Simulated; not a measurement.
In plane-wave PAW PBEsol, NbCuN2 in the trigonal phase (R-3m; Nb on 3b, Cu on 3a, N on 6c) relaxes to a = 3.121 Å, c = 17.300 Å. Nb has 6 nearest neighbours from 2.09 Å (octahedral); Cu has 2 nearest neighbours from 1.82 Å (linear). Against the elements it lies at -0.50 eV/atom, with no fitted shifts.

It is gapped at this level: 0.14 eV (indirect). The valence maximum lies at T and the conduction minimum at L (3 equivalent valleys). The screened hybrid HSE06 puts the gap at 1.11 eV. Gap from PBEsol with spin–orbit coupling: 0.10 eV. The electron mass is 0.12, 0.29, 1.0 mₑ (principal values). The magnetic state found is non-magnetic (starting moments vanished).

An equation-of-state fit gives a bulk modulus of 209 GPa. The relaxed-ion elastic constants in GPa are C11 = 361, C12 = 94.6, C13 = 134, C14 = 0.6, C33 = 512, C44 = 11.8. Perturbation theory gives ε∞ = 22.0 (xx = yy), 17.3 (zz). Letting the ions move raises it to ε0 = 250 (xx = yy), 25.2 (zz). Born charges are Nb +8.09, Cu +0.24, N -4.16 e. Without the LO–TO term the highest mode at Γ lies at 774 cm⁻¹.

The start of the workflow was typed in or built on a structure type; neither database checked (COD, Materials Project) lists it. Its standing as an ambient phase is unchecked. The PBEsol relaxation kept the symmetry of its start; its stability against distortions is not shown here. The workflow began spin-polarised and lost its moments. The references are the lowest solids computed at this level, not always the standard phases (solids in place of the gases). Scalar-relativistic: spin–orbit coupling is off unless named, which matters more the heavier the elements.

Potentials: the earlier of the program's two PAW sets. The files were generated under PBE; for other functionals the program regenerates the frozen cores, and for LDA and PBEsol the local potential too.
